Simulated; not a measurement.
**Formation energy of RaAl (CsCl-type structure)**

Method: PBEsol, scalar-relativistic; no spin polarisation; PAW, 600 eV, Γ-centred 8×8×8 mesh, 0.05 eV Gaussian smearing; PAW files: the program's generated set soft_2.

The cell came from substitution into a structure type; no database entry of this phase was matched, which doesn't show that none exists.

It takes space group Pm-3m (No. 221, cubic). The conventional cell has a = 4.165 Å, b = 4.165 Å, c = 4.165 Å, α = 90.00°, β = 90.00°, γ = 90.00°. Around Ra (site symmetry m-3m) lie 8 Al at 3.61 Å. Around Al (site symmetry m-3m) lie 8 Ra at 3.61 Å. (Neighbours are counted to 15 % beyond the shortest distance.)

The elements were computed in their standard states with the same datasets, cutoff and functional (metals past bismuth relaxed, though not below 94.5 % of their measured volumes, the rest of the way estimated from pressure and bulk modulus). Total energies depend on the potentials used, so only differences within one code and one set of settings carry meaning.

Energy of the relaxed cell (2 atoms, smearing extrapolated to zero): -15709.737 eV. Elements, in eV/atom: Ra -15185.392, Al -524.545.

**Question.** What is the formation energy?

**Answer.** [-15709.737 − (1 × -15185.392 + 1 × -524.545)] / 2 = 0.10 eV/atom, or 10 kJ per mole of atoms.

The value is for 0 K, without zero-point energy. A positive value means that this structure is unstable even against the elements at this level.

The calculation's cell holds 23 valence electrons, an odd number. Without magnetic order each band takes two, so one stays part-filled and the crystal must be a metal.

No spin–orbit coupling, a notable omission for heavy elements.

Timing: 5 of the runs behind this (PBEsol single point; inputs of 2 atoms) took 1.6 to 6.8 s of wall time each (median 2.3 s), on 4 threads (processor not recorded). The program was a development build.
